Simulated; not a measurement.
The cell below belongs to a search over invented structures; it isn't taken from experiment.

Input and command of a plane-wave DFT calculation:

```yaml
crystal:
  lattice:
    - [4.1771016, 0.0, 0.0]
    - [0.0, 4.1771016, 0.0]
    - [0.0, 0.0, 5.11430845]
  atoms:
    - { symbol: Sm, position: [0.0, 0.0, 0.0] }
    - { symbol: B, position: [0.5, 0.5, 0.5] }
    - { symbol: Rh, position: [0.0, 0.5, 0.48439696] }
    - { symbol: Rh, position: [0.5, 0.0, 0.51560304] }
    - { symbol: Rh, position: [0.0, 0.0, 0.5] }
basis:
  ecutwfc: 690
kpoints:
  mp_grid: { grid: [4, 4, 3] }
hamiltonian:
  xc: pbe
  pseudopotentials:
    kind: paw
    paw: { Sm: "pseudopotentials/pbe/nc/lanthanide_3plus/Sm.nc.paw" }
scf:
  occupations: { method: gaussian, width: 0.2 }
  lower_state_search: "off"
output:
  forces: true
  stress: true
  eigenvalues: true
relax:
  adjacent_minimum: "off"
  f_tol: 0.08
  max_steps: 16
  cell: { stress_tol: 0.8 }
```

```bash
dft run input.yaml --threads 1 --pin off --max-ram 2816MiB --backend cpu --events-out ev --progress --plain --runs-dir out
```

Processor: AMD EPYC 7R43 64-Core Processor (Zen 3), 1 thread, on a host shared with other jobs.

Task: Estimate time, memory and problem size.

Result: About 120 s, peak memory 0.46 GiB. It solves 39 bands at 12 k points (after reduction by symmetry) with about 4395 plane waves (on the last cell), in 122 SCF iterations over 16 ionic steps.

With its 4f electrons in the core of a norm-conserving potential, the lanthanide is trivalent by construction, without f bands, f moments or other valences.
